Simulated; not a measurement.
The relaxed structure here is a generated cell of AlFe: the first start was made by a random draw of sites in a space group, and the end was not matched to a known phase here, so it may be hypothetical. Known forms of AlFe include space group No. 221.

A relaxed structure of AlFe. Method: PBEsol (plane waves to 420 eV, PAW, scalar-relativistic).

```xyz
8
Lattice="6.6405 0.0000 0.0000 0.0000 6.6405 0.0000 0.0000 0.0000 6.6405" Properties=species:S:1:pos:R:3 pbc="T T T"
Al     4.1503     4.1503     4.1503
Al     5.8104     2.4902     0.8301
Al     2.4902     0.8301     5.8104
Al     0.8301     5.8104     2.4902
Fe     0.8301     0.8301     0.8301
Fe     2.4902     5.8104     4.1503
Fe     5.8104     4.1503     2.4902
Fe     4.1503     2.4902     5.8104
```

**Question.** Determine the symmetry and give the standard cell with its independent sites.

**Answer.** Space group P4₃32 (No. 212); a = b = c = 6.640 Å, α = β = γ = 90.00°

```tsv
atom	site	symmetry	x	y	z
Al	4b	.32	0.6250	0.6250	0.6250
Fe	4a	.32	0.1250	0.1250	0.1250
```

**Question.** Give the shortest distances between elements (the closest pairs, up to four, under 3.6 Å).

**Answer.** Al–Fe 2.35 Å.

The volume per atom is 36.60 Å³, the density comes out as 1.88 g/cm³ and the band gap is zero (metallic). The density of states at the Fermi level is about 2.2 states/eV/atom (0.05 eV Fermi–Dirac broadening, 7×7×7 k-mesh) and the magnetic moment comes out as net 1.18 μB/atom, ferromagnetic.

Spin state reached: ferromagnetic (net 1.18 μB/atom), from parallel starting moments; other spin orders were not run from this start.

The run could not lose the symmetry of its start, so the end can be a saddle point.

All atoms sit on sites fixed by symmetry, so only the cell could relax.
